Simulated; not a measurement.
Here is the system:

ZnS:
Space group Fm-3m (No. 225); a = 4.9661 Å, b = 4.9661 Å, c = 4.9661 Å, α = 90.00°, β = 90.00°, γ = 90.00°

```json
[
 {"atom": "Zn", "site": "4a", "symmetry": "m-3m", "x": "0.0000", "y": "0.0000", "z": "0.0000"},
 {"atom": "S", "site": "4b", "symmetry": "m-3m", "x": "0.5000", "y": "0.5000", "z": "0.5000"}
]
```
(The calculation used a cell of 2 atoms; values per cell refer to that cell.)

This is the LDA-relaxed structure.

### Question
All from plane-wave PAW LDA, unless another level is named. Estimate the electronic character.

### Answer
metallic (no gap).

### Question
Predict the density of states at the Fermi level.

### Answer
0.17 states/eV per atom (mean over ±0.08 eV).

### Question
Next, the formation energy from the elements (no fitted shifts)?

### Answer
-0.57 eV/atom.

This is a known high-pressure phase of the composition, computed here at zero pressure and temperature. The LDA relaxation kept the symmetry of its start; its stability against distortions is not shown here. The references are the lowest solids computed at this level, not always the standard phases.

Potentials: the earlier of the program's two PAW sets. The files were generated under PBE; for other functionals the program regenerates the frozen cores, and for LDA and PBEsol the local potential too.
